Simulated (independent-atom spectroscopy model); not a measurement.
Ho₂Ga₃Cu: ion backscattering

Material: Ho₂Ga₃Cu, density 8.639 g/cm³ (from a DFT-relaxed cell). Simulated ion backscattering from a thin film (Rutherford cross sections with L'Ecuyer screening, mean atomic weights, no energy loss or resonances); ideal resolution, and atoms about as light as the ion give no peak.

Conditions: 1.5 MeV ⁴He ions, scattering angle 120°.

| energy (keV) | assignment | relative intensity | kinematic factor | cross section (b/sr) |
| --- | --- | --- | --- | --- |
| 1241 | Cu | 9.4 | 0.8276 | 3.41 |
| 1262 | Ga | 32.4 | 0.8416 | 3.90 |
| 1395 | Ho | 100.0 | 0.9298 | 18.0 |

**Question.** How do the shares of the listed intensity compare with the atomic fractions?

**Answer.** Ho: 70.5 % of the intensity, 33.3 % of the atoms; Ga: 22.8 % of the intensity, 50.0 % of the atoms; Cu: 6.7 % of the intensity, 16.7 % of the atoms. The Rutherford cross section grows roughly as Z².
